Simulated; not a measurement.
A: SrTl2 (space group P6_3/mmc), a = b = 5.098 Å, c = 8.128 Å, α = β = 90.00°, γ = 120.00°
B: VO2 (rutile), a = b = 4.5362 Å, c = 2.8023 Å, α = β = γ = 90.00°
C: SnP3 (space group R-3m), a = 7.3817 Å, b = 7.3817 Å, c = 10.2805 Å, α = 90.00°, β = 90.00°, γ = 120.00°
D: MgSc3Ru2 (space group P4/mmm), a = b = 3.208 Å, c = 10.742 Å, α = β = γ = 90.00°

Scan: energy against volume (even scaling of the relaxed cell, symmetry kept). All come from one method, each on a k mesh of its own. All were relaxed with their symmetry unable to fall. MgSc3Ru2 is run without spin polarisation. Relaxed VO2 ends ferromagnetic. Spin-orbit coupling is left out. This is a high-temperature form of VO2. This structure of MgSc3Ru2 comes from the Materials Project and wasn't matched to a measured cell, so whether it has been observed is unchecked. VO2 is run spin-polarised and with no Hubbard U. Other magnetic orders were not checked, so this need not be the ground state. (This holds for the magnetic or f-shell members.)

Question: Put the candidates in order of bulk modulus at fixed cell shape (fitted), lowest first, for PBEsol (plane waves to 420 eV, PAW, scalar-relativistic).

Answer: A (34.7 GPa), C (54.1 GPa), D (90.4 GPa), B (246 GPa)

(A scan under strain: stresses follow from slopes of the energy per volume, elastic moduli from its curvatures.)
